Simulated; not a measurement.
# From formation energies to a reaction energy: Ge2F3

All numbers below come from DFT PBE, scalar-relativistic, plane waves, PAW. Settings: cutoff 420 eV, Γ-centred meshes spaced at most about 0.3 Å⁻¹, and about 0.25 Å⁻¹ or finer for metals (2π included), Gaussian smearing. No spin polarisation.

Formation energies are uncorrected and refer to the elements' standard structures at the same level (F₂ as a molecule).

Temperature and zero-point effects are left out. No dispersion correction is applied, so the spacing and binding between layers, chains or molecules are poorly described (Ge2F3 Fmmm, GeF2 P2_12_12_1). In Ge2F3 Fmmm an odd number of electrons in the primitive cell allows no gap without spin; a larger cell or a magnetic state could open one. A magnetic state wasn't ruled out in cells without spin, among them Ge2F3 Fmmm.

A trial structure of Ge2F3 (reached from: random cell; relaxed: space group Fmmm (No. 69), a = 5.571 Å, b = 7.493 Å, c = 10.582 Å) has a formation energy of -1.517 eV/atom. At its composition the lowest mixture among the elements and 5 reference phases computed alike (others may be missing) consists of these:

```
            phase   source  ΔE_f (eV/atom)
       Ge (solid)  element          -0.003
GeF2 (P2_12_12_1)      COD          -2.095
```

The lowest database cell of Ge (-0.003) lies slightly below the reference, hence the non-zero entry.

Question: Write the balanced decomposition and find its energy per atom, per formula unit and per mole of formula units.

Answer: Balancing Ge and F gives 2 Ge2F3 → Ge + 3 GeF2. The left side holds 10 atoms, and the products take 1/10 (Ge) and 9/10 (GeF2) of them. The mixture therefore lies at 1/10 × (-0.003) + 9/10 × (-2.095) = -1.886 eV/atom. The reaction energy is -1.886 − (-1.517) = -0.369 eV/atom. Times 5 atoms that is -1.845 eV per Ge2F3, and times 96.485 it is -178 kJ per mole of Ge2F3. Decomposition is downhill, so the trial structure is unstable against this mixture.
